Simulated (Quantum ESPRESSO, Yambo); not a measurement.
A free-standing MoSe2 monolayer (symmetry P-6m2, slab cell 16.3 Å high) has a direct PBE gap at K (PBE (stringent potentials; pw.x of Quantum ESPRESSO, ONCV potentials, without SOC)). One step of 0.0982 1/Å from K towards Γ, the lowest conduction band rises by 0.0626 eV and the highest valence band falls by 0.0574 eV. Yambo's RPA (24×24×1 mesh) gives an in-plane polarisability α = 7.91 Å.

Estimate the masses and the exciton binding energy from the screened two-dimensional hydrogen model, E_b = 8μ/(1 + √(1 + 32παμ/3))² in atomic units.

With ΔE = ħ²k²/2m and ħ²/2m0 = 3.810 eV Å²: m_e = 3.810 × 0.0982² / 0.0626 = 0.587 m0, m_h = 0.640 m0, so μ = m_e m_h/(m_e + m_h) = 0.306 m0. α = 14.9 bohr, 32παμ/3 = 153.3, and E_b = 0.0136 Ha = 0.37 eV. One finite step overestimates masses where bands are non-parabolic, and one direction stands for all. Convergence of the RPA response with its 24×24×1 mesh was not tested. Spin-orbit splittings are left out.

Geometry relaxed with PBE+D3(BJ); primitive cell a = b = 3.2834 Å, c = 16.3000 Å, α = β = 90.00°, γ = 120.00°.
